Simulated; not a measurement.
A starting guess for ReC:

```yaml
crystal:
  lattice:
    - [0.00000, 2.16446, 2.16446]
    - [2.16446, 0.00000, 2.16446]
    - [2.16446, 2.16446, 0.00000]
  atoms:
    - { symbol: C, position: [0.00000, 0.00000, 0.00000] }
    - { symbol: Re, position: [0.50000, 0.50000, 0.50000] }
```

Q: What pressure does PBE in a plane-wave PAW code find here?

A: 4.4 GPa.

Q: Cell and atoms are relaxed under the start's symmetry. What changes?

A: The volume grows by 1.2 % and the energy changes by -2 meV/atom; space group Fm-3m. Structure at the end of this first relaxation, on a coarse k-mesh:
```yaml
crystal:
  lattice:
    - [0.00000, 2.17301, 2.17301]
    - [2.17301, 0.00000, 2.17301]
    - [2.17301, 2.17301, 0.00000]
  atoms:
    - { symbol: C, position: [0.00000, 0.00000, 0.00000] }
    - { symbol: Re, position: [0.50000, 0.50000, 0.50000] }
```

The start of the workflow was typed in or built on a structure type; neither database checked (COD, Materials Project) lists it. Its standing as an ambient phase is unchecked. Symmetry was held in the PBE relaxation; its stability against distortions is not shown here. No spin polarisation was allowed. Its formation energy is positive at this level, so the cell may be metastable or incomplete. Spin–orbit coupling is left out wherever it is not named.

Potentials: the later of the program's two PAW sets.
